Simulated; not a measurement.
Given:

YbSi₂:
```
YbSi2
1.0
    4.00899     0.00000     0.00000
   -2.00449     3.47189     0.00000
    0.00000     0.00000     3.93164
Yb Si
1 2
Cartesian
  0.00000   0.00000   0.00000
  0.00000   2.31459   1.96582
  2.00449   1.15730   1.96582
```

This is the r²SCAN-relaxed structure.

Question: All from the unnamed program at the r²SCAN level (PAW), unless another level is named. Give the formation energy from the elements (no fitted shifts).

Answer: -0.53 eV/atom.

Question: Next, the density of states at the Fermi level?

Answer: 0.33 states/eV per atom (mean over ±0.08 eV).

Question: Next, the gap with spin–orbit coupling?

Answer: none (metallic).

Space group P6/mmm. The workflow started from an entry of the Crystallography Open Database (COD). Its standing as an ambient phase is unchecked. The r²SCAN relaxation kept the symmetry of its start; whether a distortion lowers the energy is not shown. The workflow began spin-polarised and lost its moments. The 4f shell is in the valence. No Hubbard U is applied. The references are the lowest solids computed at this level, not always the standard phases. Spin–orbit coupling is left out wherever it is not named.

Potentials: the later of the program's two PAW sets.
